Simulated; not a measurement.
## Stress against strain in LaPb$_{3}$

```yaml
crystal:
  lattice:
    - [4.90600, 0.00000, 0.00000]
    - [0.00000, 4.90600, 0.00000]
    - [0.00000, 0.00000, 4.90600]
  atoms:
    - { symbol: La, position: [0.00000, 0.00000, 0.00000] }
    - { symbol: Pb, position: [0.00000, 0.50000, 0.50000] }
    - { symbol: Pb, position: [0.50000, 0.00000, 0.50000] }
    - { symbol: Pb, position: [0.50000, 0.50000, 0.00000] }
```

Atom numbers follow the list: La1, Pb2, Pb3, Pb4.

The cell is COD entry 1538830, as deposited and not checked against the literature; nothing was relaxed.

No spin–orbit coupling, which matters for the heavy atoms here.

All numbers below come from DFT, PBEsol, all-electron LAPW, scalar-relativistic.

Sampling and basis: a Γ-centred 7×7×7 k mesh, Fermi–Dirac smearing of 0.05 eV, basis error target 1 meV/atom, no spin polarisation.

The strain is applied along the Cartesian axes of the cell as listed (the other components stay zero). Fractional coordinates are held (clamped ions).

σ is the change of stress from the unstrained cell, whose pressure is -0.82 GPa (positive in compression); in σ tension is positive, so slopes are stress–strain coefficients at that pressure. In a metal the k mesh adds noise.

Only quantities that a quadratic follows smoothly over the whole series are listed; rougher ones are left out.

```
εxx = εyy  σzz (GPa)  σxx (GPa)
  -0.0200      -1.57      -2.69
  -0.0100      -0.74      -1.27
   0.0000       0.00       0.00
   0.0200       1.27       2.14
```

(1) Fit the series and read off the stiffness at zero strain.

(2) One run, at εxx = εyy = 0.0100, is withheld. Predict its row.

## Answers

(1) Least-squares fits y = p0 + p1 x + p2 x² to the rows give σzz (GPa): p1 = 70.9, p2 = -380; σxx (GPa): p1 = 121, p2 = -690. So 2 C12 = 71 GPa and C11 + C12 = 121 GPa.

(2) The fits give 0.67, 1.14; the run gave 0.67, 1.13.

Timing: 5 timed runs behind this (inputs of 4 atoms) took 77 s to 1.7 min of wall time each (median 80 s), on one thread of Arm Neoverse V1 or Arm Neoverse V2. Launch command: `dft run input.yaml --threads 1 --pin off --max-ram 4096MiB --backend cpu --events-out ev --progress --plain --runs-dir out`. The hosts were shared with other jobs. The program was a development build.
